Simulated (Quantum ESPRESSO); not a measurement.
La$_{2}$SOF$_{2}$, space group P-4m2 (No. 115):

```xyz
6
Lattice="4.3854 0.0000 0.0000 0.0000 4.3854 0.0000 0.0000 0.0000 6.1228" Properties=species:S:1:pos:R:3 pbc="T T T"
La     2.1927     0.0000     4.5283
La     0.0000     2.1927     1.5945
S      0.0000     0.0000     3.0614
O      2.1927     2.1927     3.0614
F      2.1927     2.1927     0.0000
F      0.0000     0.0000     0.0000
```
The cell was made here from a computed Materials Project entry: one of 2 O replaced by S, cell and atoms relaxed (PBE without dispersion, pw.x of a modified build of Quantum ESPRESSO, symmetry kept). The parent is LaOF in P4/nmm; whether this form has been observed was not checked. The swapped cell is a model, not a known phase. Stability against distortions was not tested. The run has no spin polarisation.

| site | Wyckoff letter | site symmetry |
|---|---|---|
| La | g | 2mm |
| S | d | -4m2 |
| O | c | -4m2 |
| F1 | b | -4m2 |
| F2 | a | -4m2 |

Cores are frozen. Against all-electron runs on small test molecules, this scheme's |Vzz| missed by −3 % on S, −2 to +6 % on O, −6 to +4 % (−29 % in KF) on F. La had no test against all-electron runs. Spin–orbit coupling is left out, a limit on La.

Problem. Where does symmetry force the field gradient to vanish or to be axial, and what does the PAW reconstruction of the field gradient on a scalar-relativistic PBE ground state (Quantum ESPRESSO, JTH datasets) give?

Solution. 
```tsv
site	by symmetry	Vzz (a.u.)	η_Q
La	η is free	-0.636	0.21
S	axial, η = 0 (an axis of order 3 or more)	0.065	0.00
O	axial, η = 0 (an axis of order 3 or more)	-0.023	0.00
F1	axial, η = 0 (an axis of order 3 or more)	-0.126	0.00
F2	axial, η = 0 (an axis of order 3 or more)	-0.112	0.00
```
